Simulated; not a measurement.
According to DFT-r²SCAN+D4 with PAW potentials, SiS₂ in the orthorhombic phase (Ibam; S on 8j, Si on 4a) relaxes to a = 5.542 Å, b = 9.648 Å, c = 5.523 Å. S has 2 nearest neighbours from 2.13 Å (bent); Si has 4 nearest neighbours from 2.13 Å (tetrahedral). Against the elements it lies at -73 kJ/mol of atoms, with no fitted shifts.

The Kohn–Sham gap is 3.16 eV (indirect). The screened hybrid HSE06 puts the gap at 3.87 eV. Electrons at the band edge weigh 0.71, 0.98, 0.98 mₑ (principal values). The hole mass is 1.1, 1.3, 4.0 mₑ (principal values).

The bulk modulus is 11.1 GPa. Bader charges are S -1.36, Si +2.72 e.

Symmetry was held in the r²SCAN+D4 relaxation. The references are the lowest solids computed at this level, not always the standard phases.

Potentials: the later of the program's two PAW sets.
